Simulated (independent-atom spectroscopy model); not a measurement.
**CrB₂: X-ray fluorescence**

Material: CrB₂, density 5.213 g/cm³ (from a cell in the Crystallography Open Database). Simulated primary fluorescence of a thick homogeneous sample (Sherman equation, xraylib cascade cross sections); no secondary enhancement or detector response. Only a fixed set of main lines is modelled (Kα, Kβ; from Sc Lℓ, Lη, Lα, Lβ1-4,6,15, Lγ1-3; from Gd Mα and Mβ, which are rough), and Siegbahn partners within 80 eV are merged at their weighted mean. Lines under 1 keV or 0.3 % are left out.

Conditions: 40 keV photons, incidence 45°, take-off 45° from the surface.

| energy (keV) | assignment | relative intensity | depth (μm) |
| --- | --- | --- | --- |
| 5.412 | Cr Kα1,2 | 100.0 | 21 |
| 5.947 | Cr Kβ1,3 | 16.5 | 27 |

The depth is the 1/e sampling depth of each line in this geometry.

No peak is listed for B: its lines are not excited, lie outside the range or fall under the cut.
